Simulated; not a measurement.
Problem. GeTe in space group R3m (No. 160; Ge on 3a, Te on 3a) is relaxed with plane-wave PAW HSE06. What lattice parameters of the conventional cell result?

Solution. a = 4.178 Å, c = 11.009 Å.

Problem. Give the free coordinates with the occupied sites.

Solution. In one choice of origin and axes:

```csv
atom,site,symmetry,x,y,z
Ge,3a,3m,0.0000,0.0000,0.7681
Te,3a,3m,0.0000,0.0000,0.2319
```

Problem. Is it a metal or does it have a gap at this level?

Solution. A gap of 0.75 eV, indirect.

Symmetry was held in the HSE06 relaxation. The hybrid was solved on a coarse mesh, the path and, where they were found, the r²SCAN edge points; its band edges are the extreme levels among these. Spin–orbit coupling is left out wherever it is not named.

Potentials: the later of the program's two PAW sets.
